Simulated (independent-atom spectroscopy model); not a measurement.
# X-ray reflectivity of HfO₂ / InP / InSb / GaN

Model calculation of the specular X-ray reflectivity by Parratt recursion with Névot-Croce roughness and Henke factors; no beam divergence or background; θ is the grazing angle of incidence, not 2θ. Photon energy 8047.8 eV; layers from the top.

| layer | density (g/cm³) | thickness (nm) | roughness of its top (nm) |
| --- | --- | --- | --- |
| HfO₂ | 8.98 | 4.13 | 0.12 |
| InP | 4.11 | 9.99 | 0.51 |
| InSb | 5.12 | 2.69 | 0.15 |
| GaN | 6.15 | substrate | 0.13 |

(θ (°), log₁₀ R): (0.100, -0.02), (0.150, -0.03), (0.200, -0.04), (0.250, -0.07), (0.300, -0.22), (0.350, -0.46), (0.400, -0.66), (0.450, -0.98), (0.500, -1.21), (0.550, -1.29), (0.600, -1.40), (0.650, -1.59), (0.700, -1.82), (0.750, -1.99), (0.800, -2.13), (0.850, -2.32), (0.900, -2.60), (0.950, -2.90), (1.000, -3.02), (1.050, -3.06), (1.100, -3.24), (1.150, -3.62), (1.200, -3.70), (1.250, -3.37), (1.300, -3.22), (1.350, -3.27), (1.400, -3.47), (1.450, -3.60), (1.500, -3.47), (1.550, -3.34), (1.600, -3.34), (1.650, -3.49), (1.700, -3.74), (1.750, -3.87), (1.800, -3.80), (1.850, -3.76), (1.900, -3.85), (1.950, -4.09), (2.000, -4.34), (2.050, -4.34), (2.100, -4.26), (2.150, -4.29), (2.200, -4.42), (2.250, -4.51), (2.300, -4.46), (2.350, -4.41), (2.400, -4.44), (2.450, -4.53), (2.500, -4.54), (2.550, -4.47), (2.600, -4.44), (2.650, -4.52), (2.700, -4.69), (2.750, -4.80), (2.800, -4.70), (2.850, -4.61), (2.900, -4.64), (2.950, -4.84), (3.000, -5.11), (3.050, -5.07)

The reflectivity stays below one half from 0.35° on. Away from its ends the grid shows 8 minima deeper than 0.02 in log₁₀ R, and log₁₀ R is -5.1 at 3.05°.
